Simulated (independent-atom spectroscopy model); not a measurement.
Calculated for a thin film: kinematic factor at the mean atomic weight, Rutherford cross section in the laboratory frame with L'Ecuyer screening, area = atoms × cross section. Energy loss, isotope splitting and nuclear resonances are left out, resolution is ideal, and atoms about as light as the ion give no peak. Conditions: 1.5 MeV ⁴He ions, scattering angle 170°.

Task: Which composition gives this spectrum?

```
energy (keV)  relative intensity
        1292                31.8
        1364                69.1
        1389               100.0
```

In this model the signal per atom, relative to the largest, is 0.318 for the peak at 1292, 0.691 for the peak at 1364, 1.00 for the peak at 1389.

A. ErPdPb
B. Er₂Pd₃Pb₂
C. Er₂Pd₃Pb
D. Er₂Pd₂Pb

Result: A. Assignments: 1292 Pd, 1364 Er, 1389 Pb. Intensity over signal per atom gives Pd 31.8/0.318 ≈ 100, Er 69.1/0.691 ≈ 100, Pb 100.0/1.00 ≈ 100, in the ratio 1 : 1 : 1.
